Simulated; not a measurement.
CrB₂ (MoSi2 or CaC2 type, space group No. 139) at seven volumes, DFT-PBEsol with PAW potentials, shape and atoms relaxed at each. One row is withheld.

```tsv
V (Å³/atom)	P (GPa)
7.175	30.09
7.412	18.54
7.648	8.57
7.885	0.00
8.121	-7.36
8.358	-13.70
8.595	?
```

Question: Fit the shown pressures and predict the withheld one.

Answer: P = (3/2)B₀(x^(7/2) − x^(5/2))[1 + (3/4)(B′ − 4)(x − 1)] with x = (V₀/V)^(2/3). Least squares on the six rows gives V₀ = 7.885 Å³/atom, B₀ = 264 GPa, B′ = 3.97. At V = 8.595, x = 0.9441 and P = -19.18 GPa. The run itself gave -19.14 GPa.

Space group I4/mmm (MoSi2 or CaC2 type). A made-up cell: these elements were put on the sites of a structure type; neither database checked (COD, Materials Project) lists it. COD files the formula under space group No. 191, so this cell is another polymorph or a model. Its standing as an ambient phase is unchecked. Symmetry was held in the PBEsol relaxation; of distortions, only those at the zone centre were tested. The workflow began spin-polarised and lost its moments.

Potentials: the earlier of the program's two PAW sets. The files were generated under PBE; for other functionals the program regenerates the frozen cores, and for LDA and PBEsol the local potential too.
